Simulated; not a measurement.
Relaxed-ion elastic tensor of CsHgF3 (cubic perovskite, Pm-3m) in GPa (Voigt order), DFT-PBEsol with PAW potentials; density 6.79 g/cm³, 19.11 Å³ per atom.

```
94.0  39.6  39.6   0.0   0.0   0.0
39.6  94.0  39.6   0.0   0.0   0.0
39.6  39.6  94.0   0.0   0.0   0.0
 0.0   0.0   0.0  12.8   0.0   0.0
 0.0   0.0   0.0   0.0  12.8   0.0
 0.0   0.0   0.0   0.0   0.0  12.8
```

**Question.** Is the crystal mechanically stable?

**Answer.** Yes: the smallest eigenvalue of C is 12.8 GPa.

**Question.** Work out the Voigt, Reuss and Hill averages.

**Answer.** K_V = 57.8, K_R = 57.8, K_H = 57.8; G_V = 18.6, G_R = 16.3, G_H = 17.4 GPa.

**Question.** Give Young's modulus, Poisson's ratio, Pugh's ratio and the universal anisotropy index.

**Answer.** E = 9KG/(3K + G) = 47.5 GPa; ν = 0.36; K/G = 3.32 (ductile by the Pugh limit of 1.75); A_U = 5G_V/G_R + K_V/K_R − 6 = 0.71.

**Question.** Estimate the sound speeds and the Debye temperature.

**Answer.** v_l = √((K + 4G/3)/ρ) = 3450 m/s, v_t = √(G/ρ) = 1600 m/s, mean 1800 m/s; Θ = (h/k)(3n/4πV)^(1/3) v_m = 201 K.

**Question.** Give the Zener ratio and Young's modulus along [100], [110] and [111].

**Answer.** A = 2C44/(C11 − C12) = 0.47; 1/E = S11 − 2(S11 − S12 − S44/2)Γ with Γ = 0, 1/4, 1/3 gives 70.5, 40.8, 35.8 GPa.

**Question.** Solve the Christoffel equation for the three sound speeds along [100], [110], [111].

**Answer.** Eigenvalues of C_ijkl n_j n_l equal ρv². In km/s, slowest first: [100] 1.37, 1.37, 3.72; [110] 1.37, 2.00, 3.43; [111] 1.82, 1.82, 3.32.

The workflow started from a Materials Project entry (that database holds measured and hypothetical structures alike); the Crystallography Open Database files this formula in space group No. 221, but the cells were not matched. Its standing as an ambient phase is unchecked. The PBEsol relaxation kept the symmetry of its start; its stability against distortions is not shown here. Spin–orbit coupling is left out wherever it is not named.

Potentials: the later of the program's two PAW sets.
